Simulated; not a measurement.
B:
```xyz
1
Lattice="1.7038 0.0000 0.0000 -0.8519 1.4755 0.0000 0.0000 0.0000 26.0000" Properties=species:S:1:pos:R:3 pbc="T T F"
B      0.0000     0.0000    13.0000
```
The layer is periodic in x and y and isolated along z.

Relaxed with r²SCAN+D4. Special points in fractions of this cell's reciprocal vectors: Γ (0.000, 0.000, 0.000); M (0.500, 0.000, 0.000); K (0.333, 0.333, 0.000).

List the band energies nearest the Fermi level at these points for DFT-r²SCAN+D4 with PAW potentials.

In eV from the Fermi level; about four levels below and three above (degenerate sets whole), none deeper than 8.9 eV; … stands for higher levels left out; points with the same levels are listed once.

```
k        below   above
-  -----------  ------
Γ        -8.46  2.36 …
M            –  1.07 …
K  -3.72 -3.72       …
```

Space group P6/mmm (flat triangular-type). The layer was typed in or built on a layer type; whether it exists free-standing was not checked. It is flat by the symmetry kept. The r²SCAN+D4 relaxation kept the symmetry of its start; whether a distortion lowers the energy is not shown.

Potentials: the later of the program's two PAW sets.
